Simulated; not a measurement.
TaAs2:
```xyz
6
Lattice="4.6338 1.6746 0.0000 -4.6338 1.6746 0.0000 -3.8060 0.0000 6.6853" Properties=species:S:1:pos:R:3 pbc="T T T"
Ta     0.1157     1.6746     5.3798
Ta    -3.9217     1.6746     1.3055
As    -5.3416     1.6746     3.5275
As     1.5356     1.6746     3.1579
As    -2.5179     1.6746     5.9585
As    -1.2881     1.6746     0.7269
```

Relaxed with plane-wave PAW LDA. Indices refer to the conventional cell of C2/m, a = 9.2677 Å, b = 3.3491 Å, c = 7.6928 Å, α = γ = 90.00°, β = 119.65°.

Simulate the powder diffraction pattern (Cu Kα, λ = 1.54184 Å; lines above 1 %) up to 2θ = 90°.

Simulated powder pattern, Cu Kα, λ = 1.54184 Å (kinematic, ideal powder, no thermal factors, no anomalous dispersion; the 30 strongest lines at most, above 1 %, up to 2θ = 90°):

| 2θ (°) | d (Å) | I/Imax (%) | hkl |
|---|---|---|---|
| 13.24 | 6.685 | 18 | (001) |
| 19.30 | 4.599 | 49 | (-2 0 1) |
| 24.81 | 3.589 | 26 | (-2 0 2) |
| 28.87 | 3.092 | 22 | (110) |
| 29.43 | 3.035 | 26 | (-1 1 1) |
| 34.18 | 2.623 | 100 | (111) |
| 35.07 | 2.558 | 15 | (-2 0 3) |
| 35.61 | 2.521 | 23 | (-1 1 2) |
| 39.18 | 2.299 | 11 | (-4 0 2) |
| 39.86 | 2.261 | 18 | (-4 0 1) |
| 40.48 | 2.228 | 42 | (003) |
| 41.08 | 2.197 | 41 | (-3 1 2) |
| 43.15 | 2.097 | 28 | (-4 0 3) |
| 43.19 | 2.095 | 56 | (310) |
| 43.48 | 2.081 | 43 | (112) |
| 45.02 | 2.013 | 30 | (400) |
| 45.42 | 1.997 | 26 | (-1 1 3) |
| 46.66 | 1.947 | 47 | (-3 1 3) |
| 47.47 | 1.915 | 16 | (-2 0 4) |
| 54.82 | 1.675 | 30 | (020) |
| 56.20 | 1.637 | 15 | (203) |
| 56.77 | 1.622 | 13 | (-5 1 2) |
| 66.93 | 1.398 | 12 | (-3 1 5) |
| 68.73 | 1.366 | 12 | (114) |
| 70.32 | 1.339 | 17 | (023) |
| 72.20 | 1.308 | 12 | (-4 2 3) |
| 72.54 | 1.303 | 13 | (511) |
| 73.57 | 1.287 | 14 | (420) |
| 77.56 | 1.231 | 20 | (-7 1 3) |
| 82.31 | 1.171 | 12 | (-5 1 6) |

The first step of the workflow began from a Materials Project structure, measured or hypothetical; the Crystallography Open Database copy checked does not list it. Whether it is the stable phase at ambient conditions was not checked. The cell was relaxed with LDA under the symmetry of its start; its stability against distortions is not shown here. The run is not spin-polarised. Scalar-relativistic: spin–orbit coupling is off unless named, which matters more the heavier the elements.

Potentials: the later of the program's two PAW sets.
